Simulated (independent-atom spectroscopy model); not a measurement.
# Electron backscattering and penetration of Sm₅Si₃C

Material: Sm₅Si₃C, density 6.572 g/cm³ (from a DFT-relaxed cell). Monte Carlo simulation with 6000 electron tracks, free-atom Dirac elastic cross sections and the Joy-Luo stopping power; no straggling, secondaries or channelling.

Input settings:

```yaml
task: "sem"
elements: ["Sm", "Si", "C"]
counts: [5, 3, 1]
density: 6.572   # g/cm^3
beam_energy: [15, 20, 50]   # keV
tilt: 45   # deg
```

Beam tilt 45° from the normal.

| beam (keV) | backscatter coefficient | mean exit energy / beam energy | depth holding 99 % of tracks (nm) | median deposition depth (nm) | radius holding 90 % of exits (nm) |
| --- | --- | --- | --- | --- | --- |
| 15 | 0.51 | 0.78 | 860 | 240 | 490 |
| 20 | 0.50 | 0.78 | 1300 | 370 | 780 |
| 50 | 0.52 | 0.79 | 6100 | 1700 | 3400 |

Run: 1.9 s of CPU time on 1 thread of Intel(R) Xeon(R) Processor @ 2.60GHz (shared host), peak memory 0.87 GiB.
